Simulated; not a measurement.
**Question.** Monolayer Rh (flat triangular-type, P6/mmm in the vacuum cell, 1 atoms) is relaxed with the unnamed program at the PBE level (PAW). What in-plane lattice constant results?

**Answer.** a = 2.575 Å.

Electronic character: metallic. Work function: 5.66 eV. Magnetic order: ferromagnetic. Net moment: 1.20 μB per atom.

The layer was typed in or built on a layer type; whether it exists free-standing was not checked. It is flat by the symmetry kept. Symmetry was held in the PBE relaxation; its stability against distortions is not shown here. Spin order of the final state: ferromagnetic, chosen from 2 collinear starts compared on coarse meshes (ties went to the first, and starts can fall back to one state), not a proven ground state.

Potentials: the later of the program's two PAW sets.
